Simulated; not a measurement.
According to plane-wave PAW PBE, Tl in the dhcp (α-La type) structure (P6_3/mmc) relaxes to a = 3.537 Å, c = 11.508 Å. Tl on 2a has 12 nearest neighbours from 3.53 Å (cuboctahedral); Tl on 2c has 12 nearest neighbours from 3.53 Å (anticuboctahedral).

Electronic character: metallic (no gap).

The workflow started from a Materials Project entry (that database holds measured and hypothetical structures alike). Its sites differ from those of the usual phase in this space group: another stacking or structure type. The cell was relaxed with PBE under the symmetry of its start; its stability against distortions is not shown here. Axis ratios of metals converge slowly with the k-mesh, so a and c are less sure than the volume. Spin–orbit coupling is left out wherever it is not named.

Potentials: the later of the program's two PAW sets.
